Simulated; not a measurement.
Ba₃MgTa₂O₉ in space group P-3m1 (No. 164; Pearson symbol hP15) under volume change, DFT-PBEsol with PAW potentials, shape and atoms relaxed at each volume.

| V (Å³/atom) | E − E(relaxed) (meV/atom) | P (GPa) | gap on the k-mesh (eV) |
|---|---|---|---|
| 12.279 | 59.5 | 17.17 | 3.42 |
| 12.684 | ___ | ___ | ___ |
| 13.089 | 5.9 | 4.76 | 3.38 |
| 13.494 | 0.0 | 0.00 | 3.36 |
| 13.899 | 5.2 | -3.99 | 3.34 |
| 14.303 | ___ | ___ | ___ |
| 14.708 | 41.7 | -10.08 | 3.31 |

Question: Complete the blanks.

Answer: 
- 14.303, E − E(relaxed) (meV/atom): 19.6
- 14.303, P (GPa): -7.32
- 14.303, gap on the k-mesh (eV): 3.33
- 12.684, E − E(relaxed) (meV/atom): 24.9
- 12.684, P (GPa): 10.43
- 12.684, gap on the k-mesh (eV): 3.40

Question: What does a third-order Birch–Murnaghan fit give for V₀, B₀ and B′?

Answer: V₀ = 13.49 Å³/atom, B₀ = 145 GPa, B′ = 4.9.

Question: How does the gap respond to pressure near equilibrium?

Answer: dE_g/d ln V ≈ -0.6 eV, so dE_g/dP = −(dE_g/d ln V)/B₀ ≈ 4.4 meV/GPa (for the gap sampled on this mesh).

The workflow started from a Materials Project entry (that database holds measured and hypothetical structures alike); the Crystallography Open Database files this formula in space group No. 164, but the cells were not matched. Whether it is the stable phase at ambient conditions was not checked. The PBEsol relaxation kept the symmetry of its start; whether a distortion lowers the energy is not shown. The run is not spin-polarised. Spin–orbit coupling is left out wherever it is not named.

Potentials: the later of the program's two PAW sets.
